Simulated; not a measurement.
Formation energies at 0 K from DFT-PBE with PAW potentials, against the elements in the same set-up, with no fitted corrections:

```json
[
 {"phase": "Co3Ge2, P-6m2 (Co on 2i, Co on 1b, Ge on 1a, Ge on 1d)", "ΔH_f (eV/atom)": "-0.096"},
 {"phase": "TaCo3, Cu3Au type", "ΔH_f (eV/atom)": "-0.239"},
 {"phase": "Co5Ge7, I4mm (Pearson symbol tI24)", "ΔH_f (eV/atom)": "-0.194"},
 {"phase": "Ta2Co, I4/mcm (Co on 4a, Ta on 8h)", "ΔH_f (eV/atom)": "-0.258"},
 {"phase": "TaGe, P-6m2 (Ta on 1a, Ge on 1f)", "ΔH_f (eV/atom)": "-0.135"},
 {"phase": "TaGe2, MoSi2 or CaC2 type", "ΔH_f (eV/atom)": "-0.179"},
 {"phase": "Ta3Ge, P4_2/n (Ta on 8g, Ta on 8g, Ta on 8g, Ge on 8g)", "ΔH_f (eV/atom)": "-0.281"},
 {"phase": "Co2Ge, P6_3/mmc (Ge on 2c, Co on 2a, Co on 2d)", "ΔH_f (eV/atom)": "-0.074"},
 {"phase": "TaCo2, cubic Laves (MgCu2 type)", "ΔH_f (eV/atom)": "-0.227"},
 {"phase": "Ta6Co16Ge7, Fm-3m (Pearson symbol cF116)", "ΔH_f (eV/atom)": "-0.308"}
]
```

Task: Is Ta6Co16Ge7, Fm-3m (Pearson symbol cF116) stable against these phases and the elements?

Result: The lowest competing mixture is 0.53 TaCo3 + 0.37 Co5Ge7 + 0.10 Ta3Ge (fractions of atoms) at -0.226 eV/atom, so it lies 82 meV/atom below it and is stable within this set. The full set behind this holds at least three quarters of the ordered compounds of these elements in the selection from the Crystallography Open Database that was checked; others could change the result.

Spin orders computed, not proven ground states: Co3Ge2, P-6m2 (Co on 2i, Co on 1b, Ge on 1a, Ge on 1d) ferromagnetic; TaCo2, cubic Laves (MgCu2 type) ferromagnetic; Co2Ge, P6_3/mmc (Ge on 2c, Co on 2a, Co on 2d) weakly ferromagnetic. Constructed cells (a structure type filled with these elements, in neither database checked): TaGe, P-6m2 (Ta on 1a, Ge on 1f); TaGe2, MoSi2 or CaC2 type. Built on a structure type that need not be the filed one of that space group: Co2Ge, P6_3/mmc (Ge on 2c, Co on 2a, Co on 2d). Typed or built starts, not in the databases checked: Co5Ge7, I4mm (Pearson symbol tI24). Standing as an ambient phase not checked: Ta6Co16Ge7, Fm-3m (Pearson symbol cF116); Co3Ge2, P-6m2 (Co on 2i, Co on 1b, Ge on 1a, Ge on 1d); TaCo3, Cu3Au type; Ta2Co, I4/mcm (Co on 4a, Ta on 8h); Ta3Ge, P4_2/n (Ta on 8g, Ta on 8g, Ta on 8g, Ge on 8g); Co2Ge, P6_3/mmc (Ge on 2c, Co on 2a, Co on 2d); TaCo2, cubic Laves (MgCu2 type). Began spin-polarised and lost the moments: Ta6Co16Ge7, Fm-3m (Pearson symbol cF116); TaCo3, Cu3Au type; Co5Ge7, I4mm (Pearson symbol tI24); Ta2Co, I4/mcm (Co on 4a, Ta on 8h). All cells were relaxed under the symmetry of their starts (and spin orders); stability against distortions was not tested throughout. Rows with no word on spin ran without spin polarisation. Scalar-relativistic: spin–orbit coupling is off unless named, which matters more the heavier the elements.

Potentials: the later of the program's two PAW sets.

Formation energies count from the lowest solids of the elements computed at the same level, not from gases.
